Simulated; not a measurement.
HfSiO4:
Space group I4₁/amd, origin choice 1 (No. 141); a = b = 6.583 Å, c = 5.967 Å, α = β = γ = 90.00°

```csv
atom,site,symmetry,x,y,z
Hf,4a,-4m2,0.0000,0.0000,0.0000
Si,4b,-4m2,0.0000,0.0000,0.5000
O,16h,.m.,0.3152,0.0000,0.0681
```
(The calculation used a cell of 12 atoms; values per cell refer to that cell.)

Relaxed with PBEsol.

Which orbitals make up the states near the band edges at the PBEsol level (PAW)?

Top 1 eV of the valence band: O 2p 96 %. Bottom 1 eV of the conduction band: Hf 5d 76 %, O 2p 10 %, Si 3p 6 %. Projections are on Löwdin-orthogonalised atomic valence shells; empty p or d shells of many metals are not among them.

Tabulate the density of states.

States/eV per cell of 12 atoms, in 0.25 eV bins, energy from the valence-band maximum.

```csv
E (eV),total,O 2p,Hf 5d,Si 3p
-7.85,0.00,0.00,0.00,0.00
-7.60,0.22,0.14,0.02,0.00
-7.35,0.92,0.57,0.09,0.01
-7.10,2.95,1.85,0.31,0.03
-6.85,2.38,1.50,0.23,0.03
-6.60,1.77,1.12,0.15,0.03
-6.35,1.92,1.23,0.14,0.03
-6.10,3.09,2.00,0.18,0.05
-5.85,2.94,1.92,0.14,0.07
-5.60,2.20,1.55,0.19,0.19
-5.35,7.10,5.03,0.71,0.70
-5.10,7.62,5.44,0.80,0.76
-4.85,4.00,2.89,0.45,0.40
-4.60,8.38,6.27,0.80,0.76
-4.35,5.20,3.90,0.51,0.44
-4.10,4.51,3.33,0.51,0.36
-3.85,6.77,5.14,0.77,0.48
-3.60,7.98,6.33,0.76,0.42
-3.35,8.19,6.62,0.66,0.39
-3.10,8.06,6.46,0.72,0.40
-2.85,9.12,7.39,0.99,0.29
-2.60,6.64,5.52,0.69,0.14
-2.35,8.30,7.05,0.79,0.11
-2.10,11.02,9.52,0.91,0.14
-1.85,8.70,7.73,0.53,0.10
-1.60,7.06,6.36,0.38,0.09
-1.35,9.10,8.29,0.38,0.15
-1.10,12.54,11.63,0.40,0.17
-0.85,14.14,13.32,0.39,0.10
-0.60,9.96,9.55,0.18,0.04
-0.35,7.49,7.27,0.08,0.02
-0.10,1.75,1.72,0.01,0.00
0.15,0.00,0.00,0.00,0.00
0.40,0.00,0.00,0.00,0.00
0.65,0.00,0.00,0.00,0.00
0.90,0.00,0.00,0.00,0.00
1.15,0.00,0.00,0.00,0.00
1.40,0.00,0.00,0.00,0.00
1.65,0.00,0.00,0.00,0.00
1.90,0.00,0.00,0.00,0.00
2.15,0.00,0.00,0.00,0.00
2.40,0.00,0.00,0.00,0.00
2.65,0.00,0.00,0.00,0.00
2.90,0.00,0.00,0.00,0.00
3.15,0.00,0.00,0.00,0.00
3.40,0.00,0.00,0.00,0.00
3.65,0.00,0.00,0.00,0.00
3.90,0.00,0.00,0.00,0.00
4.15,0.00,0.00,0.00,0.00
4.40,0.00,0.00,0.00,0.00
4.65,0.00,0.00,0.00,0.00
4.90,0.00,0.00,0.00,0.00
5.15,0.00,0.00,0.00,0.00
5.40,2.70,0.20,2.09,0.26
5.65,7.80,0.74,6.18,0.50
5.90,3.88,0.57,2.89,0.21
6.15,3.04,0.34,2.12,0.10
6.40,6.08,0.50,4.34,0.25
6.65,11.51,1.08,8.22,0.45
6.90,5.56,0.54,3.40,0.38
7.15,6.11,0.66,3.76,0.40
7.40,5.15,0.68,2.72,0.36
7.65,5.31,0.83,2.61,0.52
7.90,6.48,1.13,3.54,0.46
8.15,5.95,1.16,3.44,0.31
8.40,2.74,0.44,1.30,0.21
8.65,2.24,0.31,0.88,0.28
8.90,4.05,0.64,1.68,0.59
9.15,5.15,0.96,1.80,0.96
9.40,7.35,1.61,1.41,2.44
9.65,7.60,1.78,1.89,2.32
9.90,6.83,1.44,2.01,1.97
10.15,4.82,0.86,1.53,1.29
```

Space group I4_1/amd. The cell was relaxed with PBEsol under the symmetry of its start. No spin polarisation was allowed. Spin–orbit coupling is left out wherever it is not named.

Potentials: the earlier of the program's two PAW sets. The files were generated under PBE; for other functionals the program regenerates the frozen cores, and for LDA and PBEsol the local potential too.
